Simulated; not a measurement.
Al$_{2}$O$_{3}$ in space group R-3 (No. 148; Al on 3a, Al on 3b, Al on 6c, O on 18f) at seven volumes, the unnamed program at the r²SCAN level (PAW), shape and atoms relaxed at each. One row is withheld.

| V (Å³/atom) | P (GPa) | gap on the k-mesh (eV) |
|---|---|---|
| 8.120 | 23.68 | 7.84 |
| 8.388 | ? | ? |
| 8.655 | 6.71 | 7.22 |
| 8.923 | 0.00 | 6.90 |
| 9.191 | -5.75 | 6.58 |
| 9.458 | -10.67 | 6.26 |
| 9.726 | -14.88 | 5.97 |

Q: Fit the shown pressures and predict the withheld one.

A: Third-order Birch–Murnaghan: P = (3/2)B₀(x^(7/2) − x^(5/2))[1 + (3/4)(B′ − 4)(x − 1)] with x = (V₀/V)^(2/3). Least squares on the six rows gives V₀ = 8.923 Å³/atom, B₀ = 206.5 GPa, B′ = 4.15. At V = 8.388, x = 1.0421 and P = 14.52 GPa. The run itself gave 14.54 GPa.

Q: Do the same for the gap.

A: A parabola in y = ln(V/V₀) gives E_g = 6.90 + (-10.5)y + (-5)y² eV; at y = -0.0618 that is 7.53 eV. The run gave 7.53 eV.

The workflow started from a Materials Project entry (that database holds measured and hypothetical structures alike); the Crystallography Open Database copy checked does not list it. It is not the phase usual at ambient conditions (space group No. 167). The r²SCAN relaxation kept the symmetry of its start; its stability against distortions is not shown here.

Potentials: the later of the program's two PAW sets.
